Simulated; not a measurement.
GaS:
Space group P6₃/mmc (No. 194); a = 3.5800 Å, b = 3.5800 Å, c = 15.5908 Å, α = 90.00°, β = 90.00°, γ = 120.00°

```csv
atom,site,symmetry,x,y,z
Ga,4f,3m.,0.3333,0.6667,0.1719
S,4f,3m.,0.6667,0.3333,0.1034
```

Relaxed with r²SCAN+D4.

### Question
Which orbitals make up the states near the band edges in r²SCAN+D4 in a plane-wave PAW code?

### Answer
Top 1 eV of the valence band: S 3p 68 %, Ga 4p 20 %, Ga 4s 8 %. Bottom 1 eV of the conduction band: Ga 4p 43 %, S 3p 28 %, Ga 4s 13 %, S 3s 7 %, outside the projected shells 9 %. Projections are on Löwdin-orthogonalised atomic valence shells; empty p or d shells of many metals are not among them.

### Question
Tabulate the density of states.

### Answer
States/eV per cell of 8 atoms, in 0.25 eV bins, energy from the valence-band maximum.

```csv
E (eV),total,S 3p,Ga 4p,Ga 4s
-7.85,0.37,0.15,0.02,0.19
-7.60,4.59,1.79,0.21,2.43
-7.35,2.57,0.94,0.15,1.29
-7.10,2.27,0.71,0.28,1.01
-6.85,6.14,2.07,1.22,2.16
-6.60,5.72,2.44,0.99,1.84
-6.35,1.77,0.95,0.21,0.50
-6.10,1.23,0.66,0.14,0.33
-5.85,1.05,0.57,0.11,0.27
-5.60,0.86,0.47,0.08,0.22
-5.35,0.80,0.44,0.06,0.20
-5.10,1.00,0.57,0.15,0.19
-4.85,1.55,0.91,0.33,0.19
-4.60,3.16,1.96,0.75,0.28
-4.35,6.67,4.20,1.70,0.46
-4.10,5.83,3.59,1.70,0.28
-3.85,3.55,2.31,0.83,0.22
-3.60,4.76,3.37,1.09,0.14
-3.35,6.69,4.90,1.43,0.15
-3.10,6.97,5.25,1.37,0.13
-2.85,7.52,5.96,1.21,0.14
-2.60,7.75,6.31,1.07,0.11
-2.35,7.47,6.22,0.90,0.07
-2.10,4.23,2.92,1.02,0.20
-1.85,4.76,3.06,1.28,0.29
-1.60,3.31,1.94,1.00,0.27
-1.35,1.96,1.07,0.62,0.20
-1.10,2.28,1.40,0.58,0.21
-0.85,3.04,2.05,0.62,0.24
-0.60,0.79,0.52,0.17,0.06
-0.35,1.07,0.76,0.20,0.07
-0.10,0.27,0.20,0.05,0.02
0.15,0.00,0.00,0.00,0.00
0.40,0.00,0.00,0.00,0.00
0.65,0.00,0.00,0.00,0.00
0.90,0.00,0.00,0.00,0.00
1.15,0.00,0.00,0.00,0.00
1.40,0.00,0.00,0.00,0.00
1.65,0.00,0.00,0.00,0.00
1.90,0.08,0.02,0.04,0.00
2.15,1.22,0.29,0.62,0.08
2.40,3.28,0.90,1.48,0.35
2.65,5.03,1.47,2.16,0.63
2.90,4.20,1.16,1.41,0.99
3.15,4.49,1.24,1.20,1.40
3.40,5.49,1.59,1.05,2.11
3.65,5.82,1.76,0.84,2.52
3.90,2.31,0.56,0.61,0.82
4.15,0.10,0.02,0.05,0.02
4.40,1.73,0.23,0.92,0.09
4.65,6.14,0.83,3.34,0.30
4.90,7.49,1.13,4.02,0.39
5.15,5.98,0.83,3.21,0.34
5.40,7.35,1.24,3.98,0.32
5.65,11.02,1.95,5.94,0.52
5.90,5.01,0.84,2.63,0.26
6.15,1.73,0.29,0.82,0.15
6.40,1.02,0.17,0.48,0.10
6.65,1.85,0.20,1.09,0.11
```

Space group P6_3/mmc. The cell was relaxed with r²SCAN+D4 under the symmetry of its start; phonons on a q-mesh show no instability. Scalar-relativistic: spin–orbit coupling is off unless named, which matters more the heavier the elements.

Potentials: the later of the program's two PAW sets.
